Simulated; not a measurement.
Data:

PbO₂:
```yaml
crystal:
  lattice:
    - [4.99785, 0.00000, 0.00000]
    - [0.00000, 4.99785, 0.00000]
    - [0.00000, 0.00000, 3.41096]
  atoms:
    - { symbol: Pb, position: [0.00000, 0.00000, 0.00000] }
    - { symbol: Pb, position: [0.50000, 0.50000, 0.50000] }
    - { symbol: O, position: [0.30763, 0.30763, 0.00000] }
    - { symbol: O, position: [0.69237, 0.69237, 0.00000] }
    - { symbol: O, position: [0.19237, 0.80763, 0.50000] }
    - { symbol: O, position: [0.80763, 0.19237, 0.50000] }
```

This is the PBEsol-relaxed structure.

Q: All from PBEsol in a plane-wave PAW code, unless another level is named. Estimate the electronic character.

A: borderline between a semimetal and a narrow-gap semiconductor. The gap on the k-mesh is only 0.05 eV, no more than the smearing width, so the run doesn't settle which.

Q: Next, the gap with spin–orbit coupling?

A: about 0.04 eV on the mesh and path. This run's mesh is coarser (6×6×9 against 8×8×12) and the gap above is from the mesh alone, so the small difference between the two can't be put down to the coupling.

Q: What about the formation energy from the elements (no fitted shifts)?

A: -831 meV/atom.

Q: What about the density of states at the Fermi level?

A: 0.05 states/eV per atom (mean over ±0.08 eV, a window wider than the gap on the mesh, so it takes in states at the band edges and doesn't prove a metal).

Space group P4_2/mnm (rutile). The cell was relaxed with PBEsol under the symmetry of its start; of distortions, only those at the zone centre were tested. Semilocal functionals tend to underestimate gaps, so the nearly closed gap can be an error of PBEsol. The references are the lowest solids computed at this level, not always the standard phases (solids in place of the gases). Scalar-relativistic: spin–orbit coupling is off unless named, which matters more the heavier the elements.

Potentials: the later of the program's two PAW sets.
